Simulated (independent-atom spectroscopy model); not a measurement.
Model calculation of the refractive index n = 1 − δ + i β from Henke atomic scattering factors, independent atoms; the tables cover 30 eV to 30 keV.

The intended calculation: Er₂Ge₆Pd, density 8.053 g/cm³, photon energy 22162.9 eV.

**Question.** This was typed. What does the program do?

```yaml
formula: Er2Ge6Pd
density: 8.053   # g/cm3
photon_energy: 22.1629   # eV
```

**Answer.** It refuses the input: photon energy outside the tables. The energy was typed in keV where eV is read. The sound input gives δ = 2.902e-06 and β = 1.148e-07.
